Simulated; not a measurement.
## From formation energies to a reaction energy: RbBi6

Method: DFT PBE, scalar-relativistic, plane waves, PAW. All cells share a 420 eV cutoff and Γ-centred k meshes spaced at most about 0.3 Å⁻¹ (about 0.25 or finer for metals, 2π included). No spin polarisation.

Formation energies are uncorrected and refer to the elements' standard structures at the same level.

All energies are static (0 K, no zero-point motion). These runs have no spin–orbit coupling, which can matter for Bi.

A trial structure of RbBi6 (reached from: YB6 type (Pm-3m); relaxed: space group Pm-3m (No. 221), a = 7.715 Å) has a formation energy of 0.311 eV/atom. At its composition the lowest mixture among the elements and 4 reference phases computed alike (others may be missing) consists of these:

```tsv
phase	source	ΔE_f (eV/atom)
Bi (solid)	element	0.000
RbBi2 (Fd-3m)	Materials Project	-0.312
```

Q: Write the balanced decomposition and find its energy per atom, per formula unit and per mole of formula units.

A: Balancing Rb and Bi gives RbBi6 → 4 Bi + RbBi2. The left side holds 7 atoms, and the products take 4/7 (Bi) and 3/7 (RbBi2) of them. The mixture therefore lies at 4/7 × (0.000) + 3/7 × (-0.312) = -0.134 eV/atom. The reaction energy is -0.134 − (0.311) = -0.445 eV/atom. Times 7 atoms that is -3.115 eV per RbBi6, and times 96.485 it is -301 kJ per mole of RbBi6. Decomposition is downhill, so the trial structure is unstable against this mixture.
